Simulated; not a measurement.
Input:

HfBrN:
```cif
data_Br2Hf2N2
_chemical_formula_sum 'Hf2 Br2 N2'
_space_group_name_H-M_alt 'Pmmn :1'
_space_group_IT_number 59
_space_group_name_Hall 'P 2 2ab -1ab'
_cell_length_a 3.56214
_cell_length_b 4.10158
_cell_length_c 8.78087
_cell_angle_alpha 90.000
_cell_angle_beta 90.000
_cell_angle_gamma 90.000
loop_
_space_group_symop_operation_xyz
  'x, y, z'
  '-x, -y, z'
  'x+1/2, -y+1/2, -z'
  '-x+1/2, y+1/2, -z'
  '-x+1/2, -y+1/2, -z'
  'x+1/2, y+1/2, -z'
  '-x, y, z'
  'x, -y, z'
loop_
_atom_site_label
_atom_site_type_symbol
_atom_site_symmetry_multiplicity
_atom_site_Wyckoff_symbol
_atom_site_fract_x
_atom_site_fract_y
_atom_site_fract_z
_atom_site_occupancy
Hf1 Hf 2 b 0.50000 0.00000 0.09815 1
Br1 Br 2 a 0.00000 0.00000 0.33434 1
N1 N 2 a 0.00000 0.00000 0.96550 1
```

This is the r²SCAN+D4-relaxed structure.

Question: All from the unnamed program at the r²SCAN+D4 level (PAW), unless another level is named. Give the Bader charges.

Answer: Hf +2.42, Br -0.66, N -1.76 e.

The first step of the workflow began from a Materials Project structure, measured or hypothetical; the Crystallography Open Database files this formula in space group No. 59, but the cells were not matched. Its standing as an ambient phase is unchecked. Symmetry was held in the r²SCAN+D4 relaxation; whether a distortion lowers the energy is not shown. The run is not spin-polarised. Spin–orbit coupling is left out wherever it is not named.

Potentials: the later of the program's two PAW sets.
